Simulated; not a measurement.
LiHS:
```cif
data_H4Li4S4
_chemical_formula_sum 'Li4 S4 H4'
_space_group_name_H-M_alt 'Ama2'
_space_group_IT_number 40
_space_group_name_Hall 'A 2 -2a'
_cell_length_a 6.10860
_cell_length_b 5.57285
_cell_length_c 5.54132
_cell_angle_alpha 90.000
_cell_angle_beta 90.000
_cell_angle_gamma 90.000
loop_
_atom_site_label
_atom_site_type_symbol
_atom_site_symmetry_multiplicity
_atom_site_Wyckoff_symbol
_atom_site_fract_x
_atom_site_fract_y
_atom_site_fract_z
_atom_site_occupancy
Li1 Li 4 a 0.00000 0.00000 0.49980 1
S1 S 4 b 0.25000 0.26324 0.26524 1
H1 H 4 b 0.25000 0.43257 0.43796 1
```
(The calculation used a cell of 6 atoms; values per cell refer to that cell.)

Relaxed at zero pressure with r²SCAN in a plane-wave PAW code.

**Question.** The volume is raised by 3 % and shape and atoms relax at that volume. What pressure results, and how do the axes share the change?

**Answer.** -0.6 GPa; a 1.0 %, b 0.9 %, c 1.0 %; the energy rises by 1 meV/atom.

**Question.** The gap sampled on the k-mesh is 3.94 eV before. And after?

**Answer.** 3.96 eV.

**Question.** Give the new structure.

**Answer.** 
Space group Ama2 (No. 40); a = 6.171 Å, b = 5.625 Å, c = 5.598 Å, α = β = γ = 90.00°

```json
[
 {"atom": "Li", "site": "4a", "symmetry": "..2", "x": "0.0000", "y": "0.0000", "z": "0.5008"},
 {"atom": "S", "site": "4b", "symmetry": "m..", "x": "0.2500", "y": "0.2628", "z": "0.2657"},
 {"atom": "H", "site": "4b", "symmetry": "m..", "x": "0.2500", "y": "0.4307", "z": "0.4365"}
]
```

The phase is kept; no other phase was compared at this pressure.

The workflow started from an entry of the Crystallography Open Database (COD), which files this formula under 3 space groups. Whether it is the stable phase at ambient conditions was not checked. The cell was relaxed with r²SCAN under the symmetry of its start. At this level the phase is mechanically unstable.

Potentials: the later of the program's two PAW sets.
